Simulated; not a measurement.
TiOF:
```yaml
crystal:
  lattice:
    - [0.00000, 3.38471, -3.38906]
    - [0.00000, 3.38471, 3.38906]
    - [6.13772, 0.00000, 0.00000]
  atoms:
    - { symbol: Ti, position: [0.01789, 0.98211, 0.00000] }
    - { symbol: Ti, position: [0.48009, 0.51991, 0.71721] }
    - { symbol: F, position: [0.30960, 0.30552, 0.00000] }
    - { symbol: F, position: [0.79665, 0.20335, 0.75690] }
    - { symbol: F, position: [0.69448, 0.69040, 0.00000] }
    - { symbol: O, position: [0.20168, 0.79832, 0.76128] }
    - { symbol: Ti, position: [0.02332, 0.97668, 0.50000] }
    - { symbol: Ti, position: [0.48009, 0.51991, 0.28279] }
    - { symbol: O, position: [0.29184, 0.29399, 0.50000] }
    - { symbol: F, position: [0.79665, 0.20335, 0.24310] }
    - { symbol: O, position: [0.70601, 0.70816, 0.50000] }
    - { symbol: O, position: [0.20168, 0.79832, 0.23872] }
```
The run is spin-polarised; directions of the spins, atom by atom: ↑ ↑ 0 0 0 0 ↑ ↑ 0 0 0 0.

Relaxed with PBE. Special points in fractions of this cell's reciprocal vectors: Γ (0.000, 0.000, 0.000); Y (-0.500, 0.500, 0.000); C0 (-0.499, 0.501, 0.000); Σ0 (0.499, 0.499, 0.000); Z (0.000, 0.000, 0.500); A0 (0.499, 0.499, 0.500); E0 (-0.499, 0.501, 0.500); T (-0.500, 0.500, 0.500); S (0.000, 0.500, 0.000); R (0.000, 0.500, 0.500).

**Question.** List the band energies nearest the Fermi level at these points for the unnamed program at the PBE level (PAW).

**Answer.** In eV from the Fermi level; about four levels below and three above (degenerate sets whole), none deeper than 8.9 eV; points with the same levels are listed once.

| k | below | above |
|---|---|---|
| Γ ↑ | -0.97 -0.47 -0.19 -0.05 | 0.15 0.19 0.43 |
| Y ↑ | -1.00 -0.55 -0.19 -0.11 | 0.20 0.38 0.47 |
| Z ↑ | -0.99 -0.23 -0.22 -0.08 | 0.00 0.02 0.15 |
| A0 ↑ | -0.92 -0.36 -0.21 -0.04 | 0.04 0.09 0.42 |
| S ↑ | -0.79 -0.59 -0.47 -0.09 | 0.25 0.40 0.60 |
| R ↑ | -0.45 -0.08 -0.06 -0.05 | 0.12 0.18 0.74 |
| Γ ↓ | -4.94 -4.68 -4.41 -3.85 | 0.20 0.59 0.79 |
| Y ↓ | -4.90 -4.57 -4.50 -4.39 | 0.17 0.48 0.93 |
| Z ↓ | -5.13 -4.55 -4.49 -3.96 | 0.19 0.74 0.75 |
| A0 ↓ | -4.87 -4.67 -4.66 -4.50 | 0.31 0.69 0.85 |
| S ↓ | -5.13 -4.64 -4.57 -4.09 | 0.17 0.57 0.60 |
| R ↓ | -5.15 -4.56 -4.43 -4.03 | 0.34 0.67 0.83 |

Space group Amm2. The start of the workflow was typed in or built on a structure type; neither database checked (COD, Materials Project) lists it. Its standing as an ambient phase is unchecked. Symmetry was held in the PBE relaxation; its stability against distortions is not shown here. The final state is ferromagnetic, chosen from 2 collinear starts compared on coarse meshes (ties went to the first, and starts can fall back to one state), not a proven ground state. No Hubbard U is applied. The compound may be a true metal, but semilocal functionals without U, or a wrong spin order, can also close a gap.

Potentials: the earlier of the program's two PAW sets.
